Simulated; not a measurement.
**Hf$_{2}$CH$_{2}$O$_{2}$ as a free-standing sheet: computed properties**

Hf₂CH₂O₂:
```
CELL_PARAMETERS angstrom
      3.26293     0.00000     0.00000
     -1.63147     2.82578     0.00000
      0.00000     0.00000    40.00000
ATOMIC_POSITIONS crystal
  H  0.33333 0.66667 0.41218
  O  0.33333 0.66667 0.43633
  Hf 0.66667 0.33333 0.46984
  C  0.00000 0.00000 0.50000
  Hf 0.33333 0.66667 0.53016
  O  0.66667 0.33333 0.56367
  H  0.66667 0.33333 0.58782
```
Free-standing layer in the xy plane with vacuum along z and no interaction between images.

Method: r²SCAN+D4 in a plane-wave PAW code. Lattice and atoms are relaxed at this level; other levels are named.

### Structure

```yaml
In-plane lattice: a = 3.263 Å
distance_between_the_outermost_nuclei: 7.03 Å
```

### Electronic structure

```yaml
electronic_character: metallic
work_function: 2.38 eV
Gap with spin–orbit coupling: none
```

### Charges

```yaml
bader_charges: H +0.51, O -1.38, Hf +2.03, C -2.33 e
```

Space group P-3m1 (M2XT2 MXene (fcc sites)-type). The layer was typed in or built on a layer type; whether it exists free-standing was not checked. The r²SCAN+D4 relaxation kept the symmetry of its start; whether a distortion lowers the energy is not shown. No spin polarisation was allowed. Scalar-relativistic: spin–orbit coupling is off unless named, which matters more the heavier the elements.

Potentials: the later of the program's two PAW sets.
